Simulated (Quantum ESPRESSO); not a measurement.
**CdBr$_{2}$: field gradients at the nuclei**

```xyz
6
Lattice="4.0195 0.0000 0.0000 -2.0098 3.4810 0.0000 0.0000 0.0000 12.9357" Properties=species:S:1:pos:R:3 pbc="T T T"
Cd     2.0098     1.1603    11.3188
Cd     0.0000     2.3207     4.8510
Br     0.0000     0.0000     9.7551
Br     0.0000     0.0000     3.2872
Br     0.0000     2.3207    12.8821
Br     2.0098     1.1603     6.4143
```
Geometry: a computed entry of the Materials Project; it was not checked against measured cells. It is CdBr2 in P6₃mc; whether this form has been observed was not checked. Stability against distortions was not tested. The layers lie 3.3 Å apart; this gap hangs on dispersion, and neither it nor the stacking was checked against the measured crystal.

Computed: field gradients by PBE PAW (JTH datasets; density from pw.x of a modified build of Quantum ESPRESSO, gradients reconstructed from it by a script), 20 Ha, k-mesh 7×7×2 through Γ.

| site | site symmetry | Vzz (10²¹ V/m²) | η_Q | ∣C_Q∣ (MHz) |
|---|---|---|---|---|
| Cd (atoms 1, 2) | 3m | 1.04 | 0.00 | – |
| Br1 (atoms 3, 4) | 3m | -4.72 | 0.00 | 35.7 (⁷⁹Br) |
| Br2 (atoms 5, 6) | 3m | -4.72 | 0.00 | 35.7 (⁷⁹Br) |

Quadrupole moments taken as inputs (sizes, barn, from the tables of PySCF and pymatgen): ⁷⁹Br 0.313.

Principal values are ordered |Vxx| ≤ |Vyy| ≤ |Vzz|, η = (Vxx − Vyy)/Vzz, and C_Q = eQVzz/h is given by its size. Cores are frozen. Against all-electron runs on small test molecules, this scheme's |Vzz| missed by −5 % on Br. Cd had no test against all-electron runs. The structure is static (0 K, no zero-point motion).
